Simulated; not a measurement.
Consider the following.

NbAs:
```
NbAs
1.0
   -1.71940     1.71940     5.79736
    1.71940    -1.71940     5.79736
    1.71940     1.71940    -5.79736
Nb As
2 2
Direct
  0.99925   0.99925   0.00000
  0.74925   0.24925   0.50000
  0.41775   0.41775   0.00000
  0.16775   0.66775   0.50000
```

This is the PBEsol-relaxed structure.

Task: All from plane-wave PAW PBEsol, unless another level is named. Estimate the electronic character.

Result: no gap, with almost no states at the Fermi level (zero-gap or semimetallic).

Task: Next, the formation energy from the elements (no fitted shifts)?

Result: -0.76 eV/atom.

Space group I4_1md. Symmetry was held in the PBEsol relaxation; of distortions, only those at the zone centre were tested. The run is not spin-polarised. A small band overlap can be real or an error of a semilocal functional. The references are the lowest solids computed at this level, not always the standard phases. Spin–orbit coupling is left out wherever it is not named.

Potentials: the earlier of the program's two PAW sets. The files were generated under PBE; for other functionals the program regenerates the frozen cores, and for LDA and PBEsol the local potential too.
